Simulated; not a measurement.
EuAg5:
```
CELL_PARAMETERS angstrom
      5.63590     0.00000     0.00000
     -2.81795     4.88083     0.00000
      0.00000     0.00000     4.62652
ATOMIC_POSITIONS crystal
  Eu 0.00000 0.00000 0.00000
  Ag 0.33333 0.66667 0.00000
  Ag 0.66667 0.33333 0.00000
  Ag 0.50000 0.00000 0.50000
  Ag 0.50000 0.50000 0.50000
  Ag 0.00000 0.50000 0.50000
```
The run started spin-polarised and ended ferromagnetic, with 7.28 μB per cell.

Relaxed with r²SCAN.

Problem. Which orbitals make up the states near the Fermi level in r²SCAN in a plane-wave PAW code?

Solution. Within 0.5 eV of the Fermi level: Eu 4f 74 %, Eu 5d 8 %, Ag 5s 8 %. Projections are on Löwdin-orthogonalised atomic valence shells; empty p or d shells of many metals are not among them.

Problem. Tabulate the density of states.

Solution. States/eV per cell of 6 atoms, in 0.25 eV bins, energy from the Fermi level.

| E (eV) | total | Ag 4d | Eu 5d | Eu 4f |
|---|---|---|---|---|
| -7.80 | 0.00 | 0.00 | 0.00 | 0.00 |
| -7.55 | 0.27 | 0.12 | 0.00 | 0.00 |
| -7.30 | 0.68 | 0.36 | 0.00 | 0.00 |
| -7.05 | 1.21 | 0.74 | 0.01 | 0.00 |
| -6.80 | 3.33 | 2.53 | 0.03 | 0.00 |
| -6.55 | 6.20 | 5.14 | 0.11 | 0.00 |
| -6.30 | 6.74 | 5.69 | 0.13 | 0.01 |
| -6.05 | 19.82 | 18.33 | 0.30 | 0.01 |
| -5.80 | 19.37 | 18.25 | 0.23 | 0.01 |
| -5.55 | 17.48 | 16.27 | 0.25 | 0.01 |
| -5.30 | 13.76 | 12.65 | 0.22 | 0.01 |
| -5.05 | 17.56 | 16.14 | 0.26 | 0.01 |
| -4.80 | 16.64 | 15.34 | 0.20 | 0.01 |
| -4.55 | 18.25 | 17.26 | 0.20 | 0.01 |
| -4.30 | 25.72 | 24.70 | 0.26 | 0.02 |
| -4.05 | 19.09 | 17.93 | 0.25 | 0.01 |
| -3.80 | 9.41 | 8.58 | 0.16 | 0.01 |
| -3.55 | 8.03 | 7.16 | 0.17 | 0.00 |
| -3.30 | 6.63 | 5.84 | 0.15 | 0.00 |
| -3.05 | 1.24 | 0.50 | 0.13 | 0.00 |
| -2.80 | 1.15 | 0.37 | 0.15 | 0.00 |
| -2.55 | 1.40 | 0.39 | 0.19 | 0.01 |
| -2.30 | 1.05 | 0.25 | 0.15 | 0.01 |
| -2.05 | 1.10 | 0.24 | 0.13 | 0.01 |
| -1.80 | 1.34 | 0.27 | 0.16 | 0.02 |
| -1.55 | 1.38 | 0.25 | 0.19 | 0.02 |
| -1.30 | 1.49 | 0.25 | 0.23 | 0.04 |
| -1.05 | 1.55 | 0.23 | 0.25 | 0.08 |
| -0.80 | 1.69 | 0.21 | 0.27 | 0.22 |
| -0.55 | 2.97 | 0.21 | 0.32 | 1.37 |
| -0.30 | 27.35 | 0.32 | 0.54 | 25.32 |
| -0.05 | 2.83 | 0.26 | 0.78 | 0.47 |
| 0.20 | 2.53 | 0.25 | 0.78 | 0.14 |
| 0.45 | 2.71 | 0.23 | 1.06 | 0.07 |
| 0.70 | 2.97 | 0.21 | 1.34 | 0.05 |
| 0.95 | 2.99 | 0.18 | 1.37 | 0.04 |
| 1.20 | 3.07 | 0.16 | 1.45 | 0.03 |
| 1.45 | 2.53 | 0.13 | 1.19 | 0.03 |
| 1.70 | 2.37 | 0.12 | 1.14 | 0.02 |
| 1.95 | 2.38 | 0.12 | 1.21 | 0.02 |
| 2.20 | 2.62 | 0.12 | 1.48 | 0.02 |
| 2.45 | 1.91 | 0.08 | 1.07 | 0.02 |
| 2.70 | 2.37 | 0.11 | 1.48 | 0.02 |
| 2.95 | 2.31 | 0.10 | 1.56 | 0.01 |
| 3.20 | 1.58 | 0.06 | 1.08 | 0.01 |
| 3.45 | 2.25 | 0.08 | 1.49 | 0.02 |
| 3.70 | 3.03 | 0.10 | 1.89 | 0.03 |
| 3.95 | 2.76 | 0.07 | 1.56 | 0.03 |
| 4.20 | 2.52 | 0.06 | 1.29 | 0.05 |
| 4.45 | 3.06 | 0.08 | 1.34 | 0.14 |
| 4.70 | 3.32 | 0.08 | 1.27 | 0.23 |

Space group P6/mmm. The first step of the workflow began from a Materials Project structure, measured or hypothetical; the Crystallography Open Database files this formula in space group No. 191, but the cells were not matched. Its standing as an ambient phase is unchecked. Symmetry was held in the r²SCAN relaxation; its stability against distortions is not shown here. Magnetic state: ferromagnetic, the only order run, not a proven ground state. Caveat: open 4f shells can settle in a state that is not the lowest. Other orbital occupations within this spin state were not tried. No Hubbard U is applied. Spin–orbit coupling is left out wherever it is not named.

Potentials: the later of the program's two PAW sets.
